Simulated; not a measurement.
This is a known allotrope of Zr, reached from a generated start. Known forms of Zr include space group No. 194.

Phonons of a relaxed structure of Zr by density-functional perturbation theory (low response-accuracy setting, no LO–TO term) at Γ and zone-boundary points with q components 0 or ½ of the primitive reciprocal vectors. Method: r2SCAN (plane waves to 500 eV, PAW, scalar-relativistic). Γ-centred k-mesh 18×18×18, Fermi–Dirac smearing 0.05 eV. The values are rounded to 5 cm⁻¹; in metals and narrow-gap cells they move by 10 % and more with mesh and smearing.

```
Zr
1.0
   -1.79004     1.79004     1.79004
    1.79004    -1.79004     1.79004
    1.79004     1.79004    -1.79004
Zr
1
Direct
  0.00000   0.00000   0.00000
```

Space group Im-3m (No. 229), bcc (W type).

```csv
q,wavenumbers (cm⁻¹; i marks imaginary)
Γ,0 (×3)
"N (½, 0, 0)","105i, 85, 100"
"H (½, ½, ½)",175 (×3)
```

It is dynamically unstable in the harmonic approximation at 0 K: imaginary modes at N (½, 0, 0) (105i cm⁻¹). Real bcc Zr is the high-temperature form, stabilised by anharmonic vibrations that are left out here.

Following the mode at N (½, 0, 0): The pattern moves Zr by 1.00 (largest amplitude of each element, relative to the largest of all) and lowers the symmetry to Cmcm (No. 63) in a cell of 2 atoms. On relaxation it does not go back: it reaches P6₃/mmc (No. 194), hcp (Mg type), 0.12 eV/atom below the parent; volume +2.4 %.

```cif
data_Zr2
_chemical_formula_sum 'Zr2'
_space_group_name_H-M_alt 'P63/mmc'
_space_group_IT_number 194
_space_group_name_Hall '-P 6c 2c'
_cell_length_a 3.24617
_cell_length_b 3.24617
_cell_length_c 5.15112
_cell_angle_alpha 90.000
_cell_angle_beta 90.000
_cell_angle_gamma 120.000
loop_
_atom_site_label
_atom_site_type_symbol
_atom_site_symmetry_multiplicity
_atom_site_Wyckoff_symbol
_atom_site_fract_x
_atom_site_fract_y
_atom_site_fract_z
_atom_site_occupancy
Zr1 Zr 2 c 0.33333 0.66667 0.25000 1
```

No spin polarisation in the result.
